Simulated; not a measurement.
La₂O₃:
```cif
data_La16O24
_chemical_formula_sum 'La16 O24'
_space_group_name_H-M_alt 'P 1'
_space_group_IT_number 1
_cell_length_a 9.85418
_cell_length_b 9.85418
_cell_length_c 9.85418
_cell_angle_alpha 109.471
_cell_angle_beta 109.471
_cell_angle_gamma 109.471
loop_
_space_group_symop_operation_xyz
  'x, y, z'
loop_
_atom_site_label
_atom_site_type_symbol
_atom_site_fract_x
_atom_site_fract_y
_atom_site_fract_z
_atom_site_occupancy
La1 La 0.72109 0.47109 0.25000 1
La2 La 0.27891 0.52891 0.75000 1
La3 La 0.77891 0.02891 0.75000 1
La4 La 0.22109 0.97109 0.25000 1
La5 La 0.25000 0.72109 0.47109 1
La6 La 0.75000 0.27891 0.52891 1
La7 La 0.75000 0.77891 0.02891 1
La8 La 0.25000 0.22109 0.97109 1
La9 La 0.47109 0.25000 0.72109 1
La10 La 0.52891 0.75000 0.27891 1
La11 La 0.02891 0.75000 0.77891 1
La12 La 0.97109 0.25000 0.22109 1
La13 La 0.50000 0.00000 0.00000 1
La14 La 0.50000 0.50000 0.50000 1
La15 La 0.00000 0.00000 0.50000 1
La16 La 0.00000 0.50000 0.00000 1
O1 O 0.48927 0.75877 0.02658 1
O2 O 0.51073 0.24123 0.97342 1
O3 O 0.23219 0.46269 0.47342 1
O4 O 0.76781 0.53731 0.52658 1
O5 O 0.01073 0.03731 0.26950 1
O6 O 0.98927 0.96269 0.73050 1
O7 O 0.26781 0.74123 0.23050 1
O8 O 0.73219 0.25877 0.76950 1
O9 O 0.02658 0.48927 0.75877 1
O10 O 0.97342 0.51073 0.24123 1
O11 O 0.47342 0.23219 0.46269 1
O12 O 0.52658 0.76781 0.53731 1
O13 O 0.26950 0.01073 0.03731 1
O14 O 0.73050 0.98927 0.96269 1
O15 O 0.23050 0.26781 0.74123 1
O16 O 0.76950 0.73219 0.25877 1
O17 O 0.75877 0.02658 0.48927 1
O18 O 0.24123 0.97342 0.51073 1
O19 O 0.46269 0.47342 0.23219 1
O20 O 0.53731 0.52658 0.76781 1
O21 O 0.03731 0.26950 0.01073 1
O22 O 0.96269 0.73050 0.98927 1
O23 O 0.74123 0.23050 0.26781 1
O24 O 0.25877 0.76950 0.73219 1
```

Relaxed with r²SCAN. Independent-particle spectrum: no excitons, no local fields, no scissors shift; 0.1 eV broadening; ε₁ of the summed bands alone.

Tabulate the dielectric function from the unnamed program at the r²SCAN level (PAW).



| E (eV) | ε₁ xx | ε₂ xx |
|---|---|---|
| 0.0 | 3.83 | 0.00 |
| 0.4 | 3.84 | 0.00 |
| 0.8 | 3.86 | 0.00 |
| 1.2 | 3.90 | 0.00 |
| 1.6 | 3.96 | 0.00 |
| 2.0 | 4.04 | 0.00 |
| 2.4 | 4.14 | 0.00 |
| 2.8 | 4.28 | 0.00 |
| 3.2 | 4.47 | 0.00 |
| 3.6 | 4.74 | 0.00 |
| 4.0 | 5.17 | 0.00 |
| 4.4 | 5.95 | 0.28 |
| 4.8 | 6.37 | 1.35 |
| 5.2 | 6.60 | 1.89 |
| 5.6 | 6.68 | 3.34 |
| 6.0 | 6.14 | 4.18 |
| 6.4 | 3.83 | 5.72 |
| 6.8 | 2.68 | 4.49 |
| 7.2 | 3.09 | 3.83 |
| 7.6 | 2.74 | 3.74 |
| 8.0 | 2.88 | 3.61 |
| 8.4 | 2.97 | 4.04 |
| 8.8 | 3.08 | 4.99 |
| 9.2 | 2.25 | 5.92 |
| 9.6 | 0.33 | 5.30 |
| 10.0 | -0.72 | 4.82 |
| 10.4 | -0.90 | 3.19 |
| 10.8 | -0.04 | 3.72 |
| 11.2 | -0.62 | 3.22 |
| 11.6 | -1.14 | 2.82 |
| 12.0 | -1.63 | 2.09 |

From ε at 5.0 eV (xx: 6.29 + 1.71i), find n, k, the normal reflectivity and the absorption coefficient.

n = 2.53, k = 0.338, R = 20 %, α = 2kE/ħc = 170000 cm⁻¹.

With all bands, ε∞ without local fields is 4.10.

Space group Ia-3 (bixbyite). The first step of the workflow began from a Materials Project structure, measured or hypothetical; the Crystallography Open Database files this formula in space group No. 206, but the cells were not matched. It is not the phase usual at ambient conditions (space group No. 164). The cell was relaxed with r²SCAN under the symmetry of its start; whether a distortion lowers the energy is not shown. Scalar-relativistic: spin–orbit coupling is off unless named, which matters more the heavier the elements.

Potentials: the earlier of the program's two PAW sets. The files were generated under PBE; for other functionals the program regenerates the frozen cores, and for LDA and PBEsol the local potential too.
